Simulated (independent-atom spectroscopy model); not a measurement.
## X-ray reflectivity of InP / La / MoSe₂ / Si

Simulated: specular X-ray reflectivity by Parratt recursion with Névot-Croce roughness and Henke factors; no beam divergence or background; θ is the grazing angle of incidence, not 2θ. Photon energy 17479.3 eV; layers from the top.

| layer | density (g/cm³) | thickness (nm) | roughness of its top (nm) |
| --- | --- | --- | --- |
| InP | 4.79 | 6.95 | 0.94 |
| La | 5.51 | 22.7 | 0.24 |
| MoSe₂ | 6.82 | 2.67 | 0.84 |
| Si | 2.33 | substrate | 0.34 |

(θ (°), log₁₀ R): (0.060, -0.01), (0.070, -0.01), (0.080, -0.02), (0.090, -0.02), (0.100, -0.02), (0.110, -0.03), (0.120, -0.04), (0.130, -0.07), (0.140, -0.15), (0.150, -0.71), (0.160, -1.01), (0.170, -0.86), (0.180, -1.43), (0.190, -2.67), (0.200, -1.48), (0.210, -1.38), (0.220, -1.72), (0.230, -2.95), (0.240, -2.36), (0.250, -1.82), (0.260, -1.77), (0.270, -2.03), (0.280, -2.82), (0.290, -3.23), (0.300, -2.33), (0.310, -2.11), (0.320, -2.17), (0.330, -2.51), (0.340, -3.41), (0.350, -3.35), (0.360, -2.68), (0.370, -2.50), (0.380, -2.57), (0.390, -2.89), (0.400, -3.55), (0.410, -3.61), (0.420, -3.10), (0.430, -2.93), (0.440, -3.00), (0.450, -3.28)

The reflectivity stays below one half from 0.15° on. Away from its ends the grid shows 6 minima deeper than 0.02 in log₁₀ R, and log₁₀ R is -3.3 at 0.45°.
